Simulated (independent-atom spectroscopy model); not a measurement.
**X-ray reflectivity of LiF / MgO**

Model calculation of the specular X-ray reflectivity by Parratt recursion with Névot-Croce roughness and Henke factors; no beam divergence or background; θ is the grazing angle of incidence, not 2θ. Photon energy 6930.3 eV; layers from the top.

| layer | density (g/cm³) | thickness (nm) | roughness of its top (nm) |
| --- | --- | --- | --- |
| LiF | 2.35 | 2.05 | 0.16 |
| MgO | 3.58 | substrate | 0.37 |

```
θ (°)  log₁₀ R
  0.1     0.00
 0.15    -0.01
  0.2    -0.01
 0.25    -0.01
  0.3    -0.03
 0.35    -0.78
  0.4    -1.27
 0.45    -1.62
  0.5    -1.90
 0.55    -2.15
  0.6    -2.38
 0.65    -2.59
  0.7    -2.79
 0.75    -2.99
  0.8    -3.18
 0.85    -3.37
  0.9    -3.56
 0.95    -3.75
    1    -3.94
 1.05    -4.14
  1.1    -4.33
 1.15    -4.51
  1.2    -4.66
 1.25    -4.77
  1.3    -4.84
 1.35    -4.85
  1.4    -4.84
 1.45    -4.81
  1.5    -4.78
 1.55    -4.75
  1.6    -4.73
 1.65    -4.71
  1.7    -4.69
 1.75    -4.69
  1.8    -4.68
 1.85    -4.68
  1.9    -4.69
 1.95    -4.70
    2    -4.72
 2.05    -4.73
```

The reflectivity stays below one half from 0.35° on. Away from its ends the grid shows 1 minimum deeper than 0.02 in log₁₀ R, and log₁₀ R is -4.7 at 2.05°.
